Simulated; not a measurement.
SnH:
```
SnH
1.0
    4.71749     0.00000     0.00000
   -2.35875     4.08547     0.00000
    0.00000     0.00000    35.00000
Sn H
2 2
Cartesian
  0.00000   2.72365  17.08955
  2.35875   1.36182  17.91045
  0.00000   2.72365  15.35213
  2.35875   1.36182  19.64787
```
Free-standing layer in the xy plane with vacuum along z and no interaction between images.

Relaxed with PBE. Special points in fractions of this cell's reciprocal vectors: Γ (0.000, 0.000, 0.000); M (0.500, 0.000, 0.000); K (0.333, 0.333, 0.000).

Question: List the band energies nearest the valence-band maximum at these points for PBE with spin–orbit coupling in a plane-wave PAW code.

Answer: In eV from the valence-band maximum; about four levels below and three above (degenerate sets whole), none deeper than 8.9 eV; points with the same levels are listed once.

| k | below | above |
|---|---|---|
| Γ | -0.42 -0.42 0.00 0.00 | 0.22 0.22 3.06 3.06 |
| M | -2.62 -2.62 -1.38 -1.38 | 1.40 1.40 3.33 3.33 |
| K | -2.81 -2.81 -2.54 -2.54 | 3.62 3.62 3.73 3.73 |

Space group P-3m1 (capped honeycomb (chair)-type). The layer was typed in or built on a layer type; whether it exists free-standing was not checked. Symmetry was held in the PBE relaxation; whether a distortion lowers the energy is not shown.

Potentials: the later of the program's two PAW sets.
